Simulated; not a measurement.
# AlB2 (space group P6/mmm), energy over volume and axial ratio

AlB$_{2}$ (space group P6/mmm)

```
CELL_PARAMETERS angstrom
      2.99796     0.00000     0.00000
     -1.49898     2.59631     0.00000
      0.00000     0.00000     3.26396
ATOMIC_POSITIONS crystal
  Al 0.00000 0.00000 0.00000
  B  0.66667 0.33333 0.50000
  B  0.33333 0.66667 0.50000
```

Grid over V/V₀ and (c/a)/(c/a)₀, subscript 0 meaning the relaxed cell; the conventional c axis lies along z; no internal relaxation.

Calculation: PBEsol (plane waves to 420 eV, PAW, scalar-relativistic). k mesh 18×18×14 (Γ-centred), Fermi-Dirac smearing 0.05 eV. The energy includes the smearing's −TS. Stress and pressure are positive under compression. With partly filled bands, the response to shear is sensitive to the k mesh, so small differences along c/a are uncertain. AlB2 was relaxed with its symmetry unable to fall. ΔE is measured from the relaxed starting cell.

ΔE (kJ/mol of atoms), with V/V₀ across and (c/a)/(c/a)₀ down:

```tsv
(c/a)/(c/a)₀ \ V/V₀	0.920	0.947	0.973	1.000	1.027	1.053	1.080
0.920	8.2	6.7	6.1	6.3	7.1	8.6	10.5
0.947	5.0	3.4	2.6	2.6	3.3	4.6	6.5
0.973	3.6	1.7	0.8	0.6	1.1	2.3	4.0
1.000	3.6	1.6	0.4	0.0	0.3	1.3	2.8
1.027	4.9	2.6	1.1	0.5	0.7	1.4	2.7
1.053	7.3	4.7	3.0	2.1	2.0	2.5	3.6
1.080	10.7	7.7	5.7	4.6	4.2	4.4	5.2
```

P (GPa), with V/V₀ across and (c/a)/(c/a)₀ down:

```csv
(c/a)/(c/a)₀ \ V/V₀,0.920,0.947,0.973,1.000,1.027,1.053,1.080
0.920,14.6,7.7,1.6,-3.8,-8.6,-12.7,-16.4
0.947,15.9,8.8,2.7,-2.8,-7.6,-11.8,-15.5
0.973,17.4,10.3,4.0,-1.5,-6.3,-10.6,-14.3
1.000,19.1,11.9,5.6,0.0,-4.9,-9.2,-13.0
1.027,21.0,13.7,7.3,1.7,-3.3,-7.7,-11.6
1.053,23.1,15.8,9.3,3.6,-1.5,-5.9,-9.9
1.080,25.5,18.1,11.5,5.7,0.5,-4.0,-8.0
```

What the scan shows:

```
Property                                                                                                                            Value
--------------------------------------------------------------------------------------  -------------------------------------------------
Modulus against c/a change at fixed volume, (3/4V)·∂²E/∂(ln c/a)² (fit, atoms clamped)                                            240 GPa
Lowest place on the grid                                                                  V/V₀ = 1.000, (c/a)/(c/a)₀ = 1.000 (0 meV/atom)
Highest place on the grid                                                               V/V₀ = 0.920, (c/a)/(c/a)₀ = 1.080 (111 meV/atom)
```

(A scan under strain: stresses follow from slopes of the energy per volume, elastic moduli from its curvatures.)
